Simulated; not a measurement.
BN:
```yaml
crystal:
  lattice:
    - [1.25605, 0.72518, 4.22062]
    - [-1.25605, 0.72518, 4.22062]
    - [0.00000, -1.45036, 4.22062]
  atoms:
    - { symbol: B, position: [0.99956, 0.99956, 0.99956] }
    - { symbol: N, position: [0.33288, 0.33288, 0.33288] }
```

Relaxed with PBE. Special points in fractions of this cell's reciprocal vectors: Γ (0.000, 0.000, 0.000); T (0.500, 0.500, 0.500); H2 (0.814, 0.186, 0.500); H0 (0.500, -0.186, 0.186); L (0.500, 0.000, 0.000); S0 (0.343, -0.343, 0.000); S2 (0.657, 0.000, 0.343); F (0.500, 0.000, 0.500).

Task: List the band energies nearest the valence-band maximum at these points for PBE (plane waves, PAW).

Result: In eV from the valence-band maximum; about four levels below and three above (degenerate sets whole), none deeper than 8.9 eV; … stands for higher levels left out; points with the same levels are listed once.

| k | below | above |
|---|---|---|
| Γ | -4.91 -1.35 -1.35 | 4.37 11.54 11.54 |
| T | -5.47 -1.35 -1.35 | 7.64 9.93 … |
| H2 | -7.91 -7.02 -0.10 | 4.69 12.23 13.55 |
| L | -8.86 -4.12 -0.83 | 4.96 9.60 12.32 |
| S0 | -7.88 -7.11 -0.03 | 4.65 12.17 13.51 |
| F | -8.84 -4.13 -0.97 | 4.59 9.78 13.06 |

Space group R3m. The first step of the workflow began from a Materials Project structure, measured or hypothetical; the Crystallography Open Database copy checked does not list it. It is not the phase usual at ambient conditions (hexagonal BN, space group No. 194). Symmetry was held in the PBE relaxation; whether a distortion lowers the energy is not shown. A crystal of weakly bound layers computed without a dispersion correction: the layers end up 4.22 Å apart, much farther than in real layered BN, and levels that reach between the layers, such as the lowest empty one at Γ, depend on that spacing.

Potentials: the later of the program's two PAW sets.
